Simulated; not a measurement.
Question: CoPtO₂ in space group R-3m (No. 166; Pt on 3a, Co on 3b, O on 6c) is relaxed with r²SCAN in a plane-wave PAW code. What lattice parameters of the conventional cell result?

Answer: a = 2.821 Å, c = 17.803 Å.

Question: Give the free coordinates with the occupied sites.

Answer: In one choice of origin and axes:

| atom | site | symmetry | x | y | z |
|---|---|---|---|---|---|
| Pt | 3a | -3m | 0.0000 | 0.0000 | 0.0000 |
| Co | 3b | -3m | 0.0000 | 0.0000 | 0.5000 |
| O | 6c | 3m | 0.0000 | 0.0000 | 0.1123 |

Question: Is it a metal or does it have a gap at this level?

Answer: No gap at this level.

The r²SCAN relaxation kept the symmetry of its start. The workflow began spin-polarised and lost its moments. No Hubbard U is applied. The compound may be a true metal, but semilocal functionals without U, or a wrong spin order, can also close a gap. Scalar-relativistic: spin–orbit coupling is off unless named, which matters more the heavier the elements.

Potentials: the later of the program's two PAW sets.
